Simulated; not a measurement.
**Trial inputs on TlI**

The reference input for the program (plane-wave DFT with PAW):

```yaml
crystal:
  lattice:
    - [4.198, 0.0, 0.0]
    - [0.0, 4.198, 0.0]
    - [0.0, 0.0, 4.198]
  atoms:
    - { symbol: Tl, position: [0.0, 0.0, 0.0] }
    - { symbol: I, position: [0.5, 0.5, 0.5] }
basis:
  ecutwfc: 420
kpoints:
  mp_grid: { grid: [4, 4, 4] }
hamiltonian:
  xc: pbe
scf:
  occupations: { method: gaussian, width: 0.1 }
output:
  forces: true
  stress: true
  eigenvalues: true
```

Command:

```bash
dft run input.yaml --threads 1 --pin off --max-ram 1331MiB --backend cpu --events-out ev --progress --plain --runs-dir out
```

The run converges in 6 SCF iterations on 10 irreducible k-points: pressure 1.37 GPa, gap on the sampled k-points 1.68 eV.

The inputs are trials, many of them unsound on purpose. Their numbers show the effect of the settings and aren't properties of the material. Each trial's input is given as a difference from the reference's; energies are extrapolated to zero smearing where there is one, and pressure is positive in compression. Charged cells sit in a uniform background, and their pressures hang on that convention.

Problem. Trial 1 (strained):

```diff
 crystal:
   lattice:
-    - [4.198, 0.0, 0.0]
-    - [0.0, 4.198, 0.0]
-    - [0.0, 0.0, 4.198]
+    - [4.1752576031, -0.0155051171, 0.0238586802]
+    - [-0.0155051171, 4.2299735273, 0.0144968981]
+    - [0.0238586802, 0.0144968981, 4.2292174573]
+total_charge: -2
 kpoints:
-  mp_grid: { grid: [4, 4, 4] }
+  mp_grid: { grid: [2, 2, 2] }
 scf:
-  occupations: { method: gaussian, width: 0.1 }
+  occupations: { method: tetrahedron }
+  mixing: { q_tf: 1.2 }
+  max_iter: 60
```

How does this run end?

Solution. The run converges in 8 SCF iterations on 8 irreducible k-points: pressure 3.24 GPa (with the neutralising background of the charged cell), no gap. It warns that the printed bands weren't solved further after the SCF; that forces and stress under tetrahedra may miss the energy's slope.

Problem. Trial 2:

```diff
 kpoints:
-  mp_grid: { grid: [4, 4, 4] }
+  mp_grid: { grid: [1, 1, 1] }
 scf:
+  max_iter: 300
```

How does this run end?

Solution. The run converges in 7 SCF iterations on 1 irreducible k-point: energy 531 meV per atom above the reference, pressure 3.26 GPa, gap on the sampled k-points 6.82 eV.

Problem. Trial 3:

```diff
 scf:
+  mixing: { preconditioner: true }
+  initial_density: { chi_scale: 0, normalization: atom }
+  max_iter: 80
```

What does the program give?

Solution. The program refuses the input:

```text
Error: YAML parse error: error: line 17 column 29: unknown variant `true`, expected one of auto, none, kerker, kerker_dos, resta, local_kerker, ldos
```

Problem. Trial 4:

```diff
 kpoints:
-  mp_grid: { grid: [4, 4, 4] }
+  mp_grid: { kspacing: 0.73 }
 hamiltonian:
+  dispersion: vdw-df
 scf:
-  occupations: { method: gaussian, width: 0.1 }
+  occupations: { method: tetrahedron }
+  mixing: { algorithm: broyden, beta: 0.055, ndim: 6 }
+  initial_density: { chi_scale: 0, normalization: atom }
+  max_iter: 52
```

How does this run end?

Solution. The program refuses the input:

```text
Error: YAML parse error: error: line 15 column 15: hamiltonian.dispersion: `vdw-df` is not `none`, `rvv10`, `d3bj`, `d3bjatm`, `d4` or a map `{method: …, s8: …, a1: …, a2_bohr: …}` (numbers without units, a2 in bohr) or `{method: …, functional: …}`
```

Next try, with these keys changed back:

```diff
 hamiltonian:
-  dispersion: vdw-df
```

The run converges in 14 SCF iterations on 4 irreducible k-points: energy 3.50 meV per atom above the reference, pressure 1.18 GPa, gap on the sampled k-points 3.13 eV. It warns that the printed bands weren't solved further after the SCF; that forces and stress under tetrahedra may miss the energy's slope.

Problem. Trial 5:

```diff
+total_charge: 2
 scf:
+  mixing: { beta: 0.074, ndim: 20, preconditioner: kerker_dos }
+  initial_density: { chi_scale: 0, normalization: atom }
+  max_iter: 97
```

What happens?

Solution. The run converges in 12 SCF iterations on 10 irreducible k-points: pressure -1.48 GPa (with the neutralising background of the charged cell), no gap.

Problem. Trial 6:

```diff
+total_charge: -2
 basis:
-  ecutwfc: 420
+  ecutwfc: 350
 hamiltonian:
-  xc: pbe
+  xc: pbesol
 scf:
-  occupations: { method: gaussian, width: 0.1 }
+  occupations: { method: cold, width: 0.057 }
+  convergence: { dr2_threshold: "1e-9 eV" }
+  self_checks: high
 output:
+  dos: { projected: true }
```

How does this run end?

Solution. The run converges in 9 SCF iterations on 10 irreducible k-points: pressure -0.65 GPa (with the neutralising background of the charged cell), no gap. It warns that the cutoff lies under the recommended one, 420 eV for these potentials; that the SCF threshold is loose for the stress.

Problem. Trial 7:

```diff
+total_charge: 2
 basis:
-  ecutwfc: 420
+  precision: f64
 kpoints:
-  mp_grid: { grid: [4, 4, 4] }
+  mp_grid: { grid: [3, 1, 1] }
 scf:
-  occupations: { method: gaussian, width: 0.1 }
+  occupations: { method: methfessel_paxton, width: 0.029 }
+  n_extra_bands: 30
+  mixing:
+    algorithm: anderson
+    beta: 0.36
+    ndim: 6
+    preconditioner: local_kerker
+  convergence: { dr2_threshold: "1e-10 eV" }
+  max_iter: 71
+magnetization:
+  spin_polarized: true
```

What does the program give?

Solution. The run converges in 19 SCF iterations on 2 irreducible k-points: pressure 7.78 GPa (with the neutralising background of the charged cell), gap on the sampled k-points 0.35 eV, cell moment 2.00 μB. It warns that no starting moments were given; that the state wasn't tested for a lower one; that the mesh lowers the symmetry.

Problem. Trial 8:

```diff
 hamiltonian:
-  xc: pbe
+  xc: revpbe
```

What happens?

Solution. The run converges in 6 SCF iterations on 10 irreducible k-points: pressure 2.58 GPa, gap on the sampled k-points 1.77 eV.

Wall-clock times with 2 atoms in the input, where recorded: revPBE single point, 2.5 s; PBE single point (6 runs), 1.4 to 3.8 s each; PBEsol single point, 3.5 s. They ran on one thread (processor not recorded). Each time covers all that its run computed. The program was a development build.
